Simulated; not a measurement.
## Cohesion in the molecular crystal C4H12BN

Computed with DFT PBE+D3(BJ), scalar-relativistic, plane waves, PAW.

Plane waves to 420 eV, a k mesh through Γ of 4×4×2 on the computed 36-atom cell and Gaussian smearing (0.02 eV); no spin polarisation.

The relaxed primitive cell holds 2 C4H12BN (symmetry kept; residual pressure 0.00 GPa). Each molecule is also computed alone in a box with 9 Å or more between images, first as cut from the crystal, then relaxed.

```
B H C N
1.0
     5.35270   -0.09014    0.03573
     1.45327    5.26732   -0.00920
     0.75818    1.27455    9.57570
B H C N
2 24 8 2
Direct
  0.81843 0.76357 0.09827
  0.18157 0.23643 0.90173
  0.39519 0.50604 0.27599
  0.60481 0.49396 0.72401
  0.73269 0.57163 0.12382
  0.26731 0.42837 0.87618
  0.10557 0.39748 0.29548
  0.89443 0.60252 0.70452
  0.20796 0.81721 0.08781
  0.79204 0.18279 0.91219
  0.11725 0.68432 0.47230
  0.88275 0.31568 0.52770
  0.79572 0.84737 0.97400
  0.20428 0.15263 0.02600
  0.15208 0.92970 0.33841
  0.84792 0.07030 0.66159
  0.20506 0.52855 0.05727
  0.79494 0.47145 0.94273
  0.69491 0.99714 0.42939
  0.30509 0.00286 0.57061
  0.68334 0.69444 0.39128
  0.31666 0.30556 0.60872
  0.48550 0.02626 0.20006
  0.51450 0.97374 0.79994
  0.76393 0.14388 0.17754
  0.23607 0.85612 0.82246
  0.18467 0.56663 0.26881
  0.81533 0.43337 0.73119
  0.06384 0.76586 0.36514
  0.93616 0.23414 0.63486
  0.77040 0.85732 0.35586
  0.22960 0.14268 0.64414
  0.69682 0.96662 0.20567
  0.30318 0.03338 0.79433
  0.12380 0.66673 0.12077
  0.87620 0.33327 0.87923
```

The lattice energy is -1.013 eV (-97.8 kJ/mol) a molecule against the relaxed free molecules, without zero-point or thermal terms. Free molecules keep the site symmetry that they have in the crystal, and one conformer stands for all of a formula. The molecules are strained by 0.022 eV each in the crystal, which takes 135.6 Å³ a molecule. The gap on the mesh is 5.46 eV in the crystal and 4.90 eV between the free molecule's highest filled and lowest empty level.

The start is a cell measured at 173 K (doi:10.1021/ja206497x), with 139.56 Å³ a molecule; a static calculation leaves out thermal expansion, so the difference isn't the functional's error alone.

Cost: 3 runs of about 9.4 core-minutes in all, on AMD EPYC 7R43 (Zen 3) (shared hosts).